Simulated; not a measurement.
Question: Li (9R (Sm type), R-3m) is relaxed with the unnamed program at the LDA level (PAW). What lattice parameters of the conventional cell result?

Answer: a = 2.994 Å, c = 21.973 Å.

Question: Give the free coordinates with the occupied sites.

Answer: In one choice of origin and axes:

```json
[
 {"atom": "Li", "site": "6c", "symmetry": "3m", "x": "0.0000", "y": "0.0000", "z": "0.2222"},
 {"atom": "Li", "site": "3a", "symmetry": "-3m", "x": "0.0000", "y": "0.0000", "z": "0.0000"}
]
```

The workflow started from a Materials Project entry (that database holds measured and hypothetical structures alike); the Crystallography Open Database files this formula in space group No. 166, but the cells were not matched. It is not the phase usual at ambient conditions (space group No. 229). Symmetry was held in the LDA relaxation; its stability against distortions is not shown here. Axis ratios of metals converge slowly with the k-mesh, so a and c are less sure than the volume.

Potentials: the earlier of the program's two PAW sets. The files were generated under PBE; for other functionals the program regenerates the frozen cores, and for LDA and PBEsol the local potential too.
